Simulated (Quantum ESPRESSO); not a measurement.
Electric field gradients in Rb₂SnF₆

```xyz
9
Lattice="0.0000 4.3530 4.3530 4.3530 0.0000 4.3530 4.3530 4.3530 0.0000" Properties=species:S:1:pos:R:3 pbc="T T T"
Rb     2.1765     2.1765     2.1765
Rb     6.5295     6.5295     6.5295
Sn     0.0000     0.0000     0.0000
F      1.9775     4.3530     4.3530
F      6.7286     4.3530     4.3530
F      4.3530     1.9775     4.3530
F      4.3530     6.7286     4.3530
F      4.3530     4.3530     1.9775
F      4.3530     4.3530     6.7286
```
The geometry is a computed Materials Project entry, not a measured one. It is Rb2SnF6 in Fm-3m; whether this form has been observed was not checked. Stability against distortions was not tested. Forces on the atoms reach 0.27 eV/Å at this level.

Computed: field gradients by the PAW reconstruction of the field gradient on a scalar-relativistic PBE ground state (a modified build of Quantum ESPRESSO, JTH datasets), 22.5 Ha, k-mesh 5×5×5 through Γ.

| site | site symmetry | Vzz (a.u.) | η_Q | ∣C_Q∣ (MHz) |
|---|---|---|---|---|
| Rb (atoms 1, 2) | -43m | 0 | – | 0 (⁸⁵Rb) |
| Sn (atom 3) | m-3m | 0 | – | – |
| F (atoms 4, 5, 6, 7, 8, 9) | 4mm | 1.057 | 0.00 | – |

Quadrupole moments taken as inputs (sizes, barn, from the tables of PySCF and pymatgen): ⁸⁵Rb 0.276.

Principal values are ordered |Vxx| ≤ |Vyy| ≤ |Vzz|, η = (Vxx − Vyy)/Vzz, and C_Q = eQVzz/h is given by its size. Cores are frozen. Against all-electron runs on small test molecules, this scheme's |Vzz| missed by −6 to +4 % (−29 % in KF) on F.
